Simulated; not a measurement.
FeS2 (marcasite type, space group Pnnm)

```
FeS2
1.0
    4.43883     0.00000     0.00000
    0.00000     5.40942     0.00000
    0.00000     0.00000     3.38966
Fe S
2 4
Cartesian
  0.00000   0.00000   0.00000
  2.21941   2.70471   1.69483
  0.91564   2.02945   0.00000
  3.13506   0.67526   1.69483
  1.30377   4.73416   1.69483
  3.52319   3.37997   0.00000
```

The slice is a (010) plane (indices of the conventional cell) through the point (0.706, 0.125, 0.500) (fractional), spanned by u = [001] and v = [100] in vectors of this cell: u (3.39 Å) and v (4.44 Å, at 90° to u). It covers one period; positions are fractions (u, v).

The numbers are results of PBE (plane waves to 420 eV, PAW, scalar-relativistic), not measurements. k mesh 8×6×10. Near the nuclei the fields are pseudised (PAW); where an atom keeps semicore shells as valence, they peak there. FeS2 is run without spin polarisation. FeS2 was relaxed with its symmetry unable to fall. Relaxed FeS2 has the space group of a phase filed in the COD or a table of measured cells, and wasn't matched to it further.

Three fields on this plane, each scaled to ten steps between its own extremes (0 low, 9 high; the total valence density on a logarithmic scale, the potential cut 8 eV below its top; x marks points blanked near nuclei; v = 0 in the bottom row):

Map A
```
|xxxx96422469xxx|
|xxxx75311357xxx|
|xxx8641001468xx|
|x98642000024689|
|776431000013467|
|554321111112345|
|443322222222334|
|333333444433333|
|333345566554333|
|333455677655433|
|333456888865433|
|233468xxxx86433|
|334579xxxx97543|
|45567xxxxxx7655|
|777779xxxx97777|
|x99888xxxx88899|
|xxx9888888889xx|
|xxxx97666679xxx|
|xxxx97655679xxx|
|xxxx97544579xxx|
```

Map B
```
|xxxx97311379xxx|
|xxxx85200258xxx|
|xxx7530000357xx|
|x87531000013578|
|554210000001245|
|221000000000012|
|111000111100011|
|111011233211011|
|111112333321111|
|111122222222111|
|111121111112111|
|001111xxxx11110|
|011111xxxx11111|
|22221xxxxxx1222|
|555311xxxx11355|
|x88731xxxx13788|
|xxx9721221279xx|
|xxxx95211259xxx|
|xxxx97311379xxx|
|xxxx98411489xxx|
```

Map C
```
|xxxx05899850xxx|
|xxxx06899860xxx|
|xxx0379999730xx|
|x00368999986300|
|235689999998653|
|667889999998876|
|778899999999887|
|778888888888887|
|788887666678888|
|888876433467888|
|888763000036788|
|998740xxxx04789|
|888620xxxx02688|
|77751xxxxxx1577|
|334410xxxx01443|
|x00110xxxx01100|
|xxx0110000110xx|
|xxxx03433430xxx|
|xxxx04677640xxx|
|xxxx04788740xxx|
```

**Question.** Assign the maps to these fields: electron localisation function (ELF); valence electron density; electrostatic potential energy of an electron, from the cell's mean.

**Answer.** A is the valence electron density; B is the electron localisation function (ELF); C is the electrostatic potential energy of an electron, from the cell's mean.
